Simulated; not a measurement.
Input:

NbAs:
Space group Pm-3m (No. 221); a = 3.1802 Å, b = 3.1802 Å, c = 3.1802 Å, α = 90.00°, β = 90.00°, γ = 90.00°

```tsv
atom	site	symmetry	x	y	z
Nb	1a	m-3m	0.0000	0.0000	0.0000
As	1b	m-3m	0.5000	0.5000	0.5000
```

This is the PBEsol-relaxed structure.

Task: All from plane-wave PAW PBEsol, unless another level is named. Estimate the electronic character.

Result: metallic (no gap).

Task: Predict the density of states at the Fermi level.

Result: 0.58 states/eV per atom (mean over ±0.08 eV).

Task: What about the formation energy from the elements (no fitted shifts)?

Result: -0.51 eV/atom.

Task: Predict the gap with spin–orbit coupling.

Result: none (metallic).

A made-up cell: these elements were put on the sites of a structure type; neither database checked (COD, Materials Project) lists it. COD files the formula under space group No. 109, so this cell is another polymorph or a model. Whether it is the stable phase at ambient conditions was not checked. The cell was relaxed with PBEsol under the symmetry of its start; of distortions, only those at the zone centre were tested. No spin polarisation was allowed. The references are the lowest solids computed at this level, not always the standard phases. Scalar-relativistic: spin–orbit coupling is off unless named, which matters more the heavier the elements.

Potentials: the earlier of the program's two PAW sets. The files were generated under PBE; for other functionals the program regenerates the frozen cores, and for LDA and PBEsol the local potential too.
